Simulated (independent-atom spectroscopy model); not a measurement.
TbInPd: ion backscattering

Material: TbInPd, density 9.629 g/cm³ (from a DFT-relaxed cell). Simulated ion backscattering from a thin film (Rutherford cross sections with L'Ecuyer screening, mean atomic weights, no energy loss or resonances); ideal resolution, and atoms about as light as the ion give no peak.

Input settings:

```yaml
task: "rbs"
elements: ["Tb", "In", "Pd"]
counts: [1, 1, 1]
density: 9.629   # g/cm^3
ion: "He"
ion_energy: 2.0   # MeV
scattering_angle: 120   # deg
```

Conditions: 2 MeV ⁴He ions, scattering angle 120°.

```
energy (keV)  assignment  relative intensity  kinematic factor  cross section (b/sr)
        1786          Pd                50.3            0.8932                  4.83
        1801          In                57.0            0.9007                  5.47
        1854          Tb               100.0            0.9272                  9.60
```
